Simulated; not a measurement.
Consider the following.

GdN:
```
CELL_PARAMETERS angstrom
      2.98734     0.00000     0.00000
      0.00000     2.98734     0.00000
      0.00000     0.00000     2.98734
ATOMIC_POSITIONS crystal
  Gd 0.00000 0.00000 0.00000
  N  0.50000 0.50000 0.50000
```
The run is spin-polarised; directions of the spins, atom by atom: ↑ 0.

This is the PBEsol-relaxed structure.

**Question.** All from the unnamed program at the PBEsol level (PAW), unless another level is named. Estimate the electronic character.

**Answer.** metallic (no gap).

**Question.** Predict the formation energy from the elements (no fitted shifts).

**Answer.** -0.92 eV/atom.

**Question.** Give the density of states at the Fermi level.

**Answer.** 0.19 states/eV per atom (mean over ±0.08 eV).

Space group Pm-3m (CsCl type). The cell is a constructed one: a structure type filled with these elements; neither database checked (COD, Materials Project) lists it. COD files the formula under space group No. 225. Whether it is the stable phase at ambient conditions was not checked. The PBEsol relaxation kept the symmetry of its start. At this level the phase is mechanically unstable. Spin order of the final state: ferromagnetic, chosen from 3 collinear starts compared on coarse meshes (ties went to the first, and starts can fall back to one state), not a proven ground state. Caveat: open 4f shells can settle in a state that is not the lowest. No Hubbard U is applied. The references are the lowest solids computed at this level, not always the standard phases (solids in place of the gases). Scalar-relativistic: spin–orbit coupling is off unless named, which matters more the heavier the elements.

Potentials: the earlier of the program's two PAW sets. The files were generated under PBE; for other functionals the program regenerates the frozen cores, and for LDA and PBEsol the local potential too.
